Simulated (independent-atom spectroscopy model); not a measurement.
Simulated ion backscattering from a thin film (Rutherford cross sections with L'Ecuyer screening, mean atomic weights, no energy loss or resonances); ideal resolution, and atoms about as light as the ion give no peak. Conditions: 1 MeV ⁴He ions, scattering angle 150°.

Problem. Which composition gives this spectrum?

| energy (keV) | relative intensity |
| --- | --- |
| 616 | 3.7 |
| 902 | 29.9 |
| 926 | 100.0 |

In this model the signal per atom, relative to the largest, is 0.0370 for the peak at 616, 0.597 for the peak at 902, 1.00 for the peak at 926.

A. Nd₂P₃Pt₂
B. Nd₂P₂Pt₃
C. NdP₂Pt₂
D. Nd₂P₄Pt

Solution. C. Assignments: 616 P, 902 Nd, 926 Pt. Intensity over signal per atom gives P 3.7/0.0370 ≈ 100, Nd 29.9/0.597 ≈ 50, Pt 100.0/1.00 ≈ 100, in the ratio 2 : 1 : 2.
